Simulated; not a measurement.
Total density of states per atom from plane-wave PAW r²SCAN+D4, in 0.25 eV bins, energy from the Fermi level:

```
E (eV) | states/eV/atom
    -7.85 | ############# 0.42
    -7.60 | ########### 0.35
    -7.35 | ######### 0.30
    -7.10 | ############ 0.39
    -6.85 | ###################### 0.69
    -6.60 | ################# 0.54
    -6.35 | ########################### 0.86
    -6.10 | ######################## 0.78
    -5.85 | ############################## 0.95
    -5.60 | ##################### 0.68
    -5.35 | ##### 0.15
    -5.10 | ##### 0.15
    -4.85 | ###### 0.18
    -4.60 | #### 0.14
    -4.35 | ##### 0.14
    -4.10 | ###### 0.20
    -3.85 | ####### 0.21
    -3.60 | ######### 0.29
    -3.35 | ##### 0.16
    -3.10 | #### 0.12
    -2.85 | ### 0.11
    -2.60 | ####### 0.21
    -2.35 | ############# 0.42
    -2.10 | ######### 0.30
    -1.85 | ###### 0.19
    -1.60 | ###### 0.18
    -1.35 | ######## 0.24
    -1.10 | ############ 0.38
    -0.85 | ########## 0.31
    -0.60 | ######### 0.27
    -0.35 | ########## 0.32
    -0.10 | ########### 0.35
     0.15 | ########### 0.34
     0.40 | ########## 0.32
     0.65 | ########## 0.33
     0.90 | ########## 0.33
     1.15 | ############## 0.44
     1.40 | ###################### 0.69
     1.65 | ########################### 0.87
     1.90 | ################### 0.60
```

### Question
Pick the material that matches.
A. TaN4Si2, MA2Z4 (prismatic core, outer Z over the empty site)-type layer
B. W2CF2, M2XT2 MXene (fcc sites)-type layer
C. Ta2NO2, M2XT2 MXene (hcp sites)-type layer
D. Mo2H2NO2, M2XT2 MXene (fcc sites)-type layer

### Answer
D, Mo2H2NO2, M2XT2 MXene (fcc sites)-type layer

Space group P-3m1 (M2XT2 MXene (fcc sites)-type). The layer was typed in or built on a layer type; whether it exists free-standing was not checked. The cell was relaxed with r²SCAN+D4 under the symmetry of its start; its stability against distortions is not shown here. The workflow began spin-polarised and lost its moments. No Hubbard U is applied. Scalar-relativistic: spin–orbit coupling is off unless named, which matters more the heavier the elements.

Potentials: the later of the program's two PAW sets.
